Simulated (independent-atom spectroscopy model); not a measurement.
**K₂H₄OsO₆: neutron scattering length density**

Material: K₂H₄OsO₆, density 4.165 g/cm³ (from a cell in the Crystallography Open Database). Calculated from tabulated bound coherent scattering lengths (real part) and cross sections, with absorption scaled as 1/v; nuclear scattering only.

Wavelength 2.5 Å, hydrogen as deuterium at the same cell volume (the density given is that of the natural compound).

```
Scattering length density                                : 5.42 × 10⁻⁶ Å⁻²
Critical q                                               : 0.0165 Å⁻¹
Absorption coefficient                                   : 0.191 cm⁻¹
Incoherent coefficient                                   : 0.0615 cm⁻¹
N × coherent cross section (no crystal structure)        : 0.446 cm⁻¹
1/e length, absorption and incoherent                    : 39.6 mm
X-ray scattering length density at Cu Kα (rₑNΣf₁, Henke) : 31.2 × 10⁻⁶ Å⁻²
```
